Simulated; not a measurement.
Rb2CuBiCl6:
```yaml
crystal:
  lattice:
    - [0.00000, 5.06025, 5.06025]
    - [5.06025, 0.00000, 5.06025]
    - [5.06025, 5.06025, 0.00000]
  atoms:
    - { symbol: Rb, position: [0.75000, 0.75000, 0.75000] }
    - { symbol: Rb, position: [0.25000, 0.25000, 0.25000] }
    - { symbol: Cu, position: [0.50000, 0.50000, 0.50000] }
    - { symbol: Bi, position: [0.00000, 0.00000, 0.00000] }
    - { symbol: Cl, position: [0.73590, 0.26410, 0.26410] }
    - { symbol: Cl, position: [0.26410, 0.73590, 0.73590] }
    - { symbol: Cl, position: [0.26410, 0.73590, 0.26410] }
    - { symbol: Cl, position: [0.73590, 0.26410, 0.73590] }
    - { symbol: Cl, position: [0.26410, 0.26410, 0.73590] }
    - { symbol: Cl, position: [0.73590, 0.73590, 0.26410] }
```

This is the LDA-relaxed structure.

### Question
All from plane-wave PAW LDA, unless another level is named. Predict the Born charges (a third of the trace).

### Answer
Rb +1.29, Cu +1.53, Bi +4.87, Cl -1.50 e.

### Question
Next, the electronic dielectric constant ε∞ (DFPT)?

### Answer
6.04.

Space group Fm-3m. The first step of the workflow began from a Materials Project structure, measured or hypothetical; the Crystallography Open Database copy checked does not list it. Its standing as an ambient phase is unchecked. Symmetry was held in the LDA relaxation; phonons on a q-mesh show imaginary modes (47i cm⁻¹ at Γ), so the cubic structure is a saddle point in LDA. The run is not spin-polarised. Spin–orbit coupling is left out wherever it is not named.

Potentials: the later of the program's two PAW sets.
